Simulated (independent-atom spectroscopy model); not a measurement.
# X-ray reflectivity of La / Si

Calculated: specular X-ray reflectivity by Parratt recursion with Névot-Croce roughness and Henke factors; no beam divergence or background; θ is the grazing angle of incidence, not 2θ. Photon energy 8047.8 eV; layers from the top.

| layer | density (g/cm³) | thickness (nm) | roughness of its top (nm) |
| --- | --- | --- | --- |
| La | 5.4 | 2.85 | 0.64 |
| Si | 2.33 | substrate | 0.85 |

```
θ (°)  log₁₀ R
  0.1    -0.05
 0.15    -0.08
  0.2    -0.14
 0.25    -0.79
  0.3    -1.16
 0.35    -1.40
  0.4    -1.59
 0.45    -1.76
  0.5    -1.91
 0.55    -2.06
  0.6    -2.20
 0.65    -2.33
  0.7    -2.47
 0.75    -2.61
  0.8    -2.75
 0.85    -2.89
  0.9    -3.04
 0.95    -3.18
    1    -3.34
 1.05    -3.49
  1.1    -3.65
 1.15    -3.82
  1.2    -3.98
 1.25    -4.15
  1.3    -4.32
 1.35    -4.49
  1.4    -4.65
 1.45    -4.81
  1.5    -4.95
 1.55    -5.08
  1.6    -5.19
 1.65    -5.29
  1.7    -5.38
 1.75    -5.46
  1.8    -5.54
 1.85    -5.62
  1.9    -5.71
 1.95    -5.79
    2    -5.88
 2.05    -5.98
```

The reflectivity stays below one half from 0.25° on. Away from its ends the grid shows no minima deeper than 0.02 in log₁₀ R, and log₁₀ R is -6.0 at 2.05°.
